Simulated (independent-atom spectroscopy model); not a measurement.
# X-ray reflectivity of Bi₂Se₃ / SiC / InP

Model calculation of the specular X-ray reflectivity by Parratt recursion with Névot-Croce roughness and Henke factors; no beam divergence or background; θ is the grazing angle of incidence, not 2θ. Photon energy 6930.3 eV; layers from the top.

```csv
layer,density (g/cm³),thickness (nm),roughness of its top (nm)
Bi₂Se₃,5.95,29.3,0.93
SiC,2.89,1.79,0.6
InP,4.81,substrate,0.36
```

```
θ (°)  log₁₀ R
 0.09    -0.02
 0.13    -0.04
 0.17    -0.05
 0.21    -0.07
 0.25    -0.09
 0.29    -0.13
 0.33    -0.20
 0.37    -0.43
 0.41    -0.98
 0.45    -1.15
 0.49    -1.44
 0.53    -1.90
 0.57    -1.76
 0.61    -1.92
 0.65    -2.52
 0.69    -2.42
 0.73    -2.25
 0.77    -2.59
 0.81    -3.38
 0.85    -2.81
 0.89    -2.68
 0.93    -3.13
 0.97    -4.18
 1.01    -3.18
 1.05    -3.07
 1.09    -3.55
 1.13    -5.12
 1.17    -3.56
 1.21    -3.42
 1.25    -3.87
 1.29    -5.71
 1.33    -3.94
 1.37    -3.76
 1.41    -4.13
 1.45    -5.36
 1.49    -4.32
 1.53    -4.10
 1.57    -4.39
 1.61    -5.26
 1.65    -4.71
```

The reflectivity stays below one half from 0.37° on. Away from its ends the grid shows 8 minima deeper than 0.02 in log₁₀ R, and log₁₀ R is -4.7 at 1.65°.
